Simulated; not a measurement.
Input:

SrMoO4:
```yaml
crystal:
  lattice:
    - [-2.69113, 2.69113, 5.94968]
    - [2.69113, -2.69113, 5.94968]
    - [2.69113, 2.69113, -5.94968]
  atoms:
    - { symbol: Sr, position: [0.00000, 0.00000, 0.00000] }
    - { symbol: Sr, position: [0.75000, 0.25000, 0.50000] }
    - { symbol: Mo, position: [0.50000, 0.50000, 0.00000] }
    - { symbol: Mo, position: [0.25000, 0.75000, 0.50000] }
    - { symbol: O, position: [0.02805, 0.43069, 0.12323] }
    - { symbol: O, position: [0.18069, 0.55746, 0.90264] }
    - { symbol: O, position: [0.30746, 0.90482, 0.87677] }
    - { symbol: O, position: [0.65482, 0.27805, 0.09736] }
    - { symbol: O, position: [0.72195, 0.81931, 0.37677] }
    - { symbol: O, position: [0.56931, 0.69254, 0.59736] }
    - { symbol: O, position: [0.44254, 0.34518, 0.62323] }
    - { symbol: O, position: [0.09518, 0.97195, 0.40264] }
```

This is the PBEsol-relaxed structure. Cartesian axes are those of the cell as given.

All from plane-wave PAW PBEsol, unless another level is named. Estimate the HSE06 gap on the PBEsol cell.

5.21 eV.

Next, the electron effective mass with spin–orbit coupling?

1.8, 1.8, 6.7 mₑ (principal values).

What about the hole effective mass, band 1 of 2 at the edge?

1.9 along x, 8.0 along z (mₑ).

What about the gap with spin–orbit coupling?

3.71 eV.

Space group I4_1/a. The first step of the workflow began from a Materials Project structure, measured or hypothetical; the Crystallography Open Database files this formula in space group No. 88, but the cells were not matched. Its standing as an ambient phase is unchecked. The PBEsol relaxation kept the symmetry of its start; whether a distortion lowers the energy is not shown. The run is not spin-polarised. No Hubbard U is applied. Spin–orbit coupling is left out wherever it is not named.

Potentials: the later of the program's two PAW sets.
